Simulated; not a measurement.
The cell whose phonons are given is a generated cell of ZnCu: the first start was made by placing the elements on the sites of a structure type, and the end was not matched to a known phase here, so it may be hypothetical. Known forms of ZnCu include space group No. 221.

Phonons of a relaxed structure of ZnCu by density-functional perturbation theory (low response-accuracy setting, no LO–TO term) at Γ and zone-boundary points with q components 0 or ½ of the primitive reciprocal vectors. Computed with PBE (plane waves to 420 eV, PAW, scalar-relativistic). Γ-centred k-mesh 18×18×18, Fermi–Dirac smearing 0.05 eV. The values are rounded to 5 cm⁻¹; in metals and narrow-gap cells they move by 10 % and more with mesh and smearing.

```yaml
crystal:
  lattice:
    - [-1.82828, 1.82828, 3.90107]
    - [1.82828, -1.82828, 3.90107]
    - [1.82828, 1.82828, -3.90107]
  atoms:
    - { symbol: Zn, position: [0.75000, 0.25000, 0.50000] }
    - { symbol: Zn, position: [0.00000, 0.00000, 0.00000] }
    - { symbol: Cu, position: [0.50000, 0.50000, 0.00000] }
    - { symbol: Cu, position: [0.25000, 0.75000, 0.50000] }
```

Space group I4₁/amd (No. 141).

| q | wavenumbers (cm⁻¹; i marks imaginary) |
|---|---|
| Γ | 0 (×3), 120, 130 (×3), 180 (×2), 185 (×2), 205 |
| N (½, 0, 0) | 90, 100, 120 (×2), 125 (×2), 155, 165 (×2), 170, 180, 185 |
| X (½, ½, 0) | 80 (×2), 85 (×2), 120 (×2), 130 (×2), 200 (×2), 220 (×2) |
| M (½, ½, ½) | 90 (×2), 100 (×2), 135 (×2), 155 (×2), 165 (×2), 210 (×2) |

What do these wavenumbers say about the structure?

No instability shows at these points (nothing beyond 15i cm⁻¹, the threshold used here). Other wavevectors were not sampled, so this does not prove stability.

No spin polarisation in the result.
